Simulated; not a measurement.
Li$_{2}$O (anti-fluorite, Fm-3m), PBE in a plane-wave PAW code, all energies at zero smearing, with the estimated change up to a 700 eV cutoff added, with one set of potentials and settings (totals compare only within such a set). Cell of 3 atoms (1 O, 2 Li): -979.869 eV.

| element | reference phase | E (eV/atom) |
|---|---|---|
| O | C2/m, 4 atoms in the cell, spin-polarised | -565.0000 |
| Li | Fm-3m, 1 atoms in the cell | -204.6902 |

Formation energy per atom, worked out: (-979.869 − 1×(-565.0000) − 2×(-204.6902))/3 = -1.829 eV/atom (-177 kJ per mol of atoms), at 0 K, without zero-point energy or fitted corrections.

The PBE relaxation kept the symmetry of its start. The references are the lowest solids computed at this level, not always the standard phases (solids in place of the gases).

Potentials: the later of the program's two PAW sets.
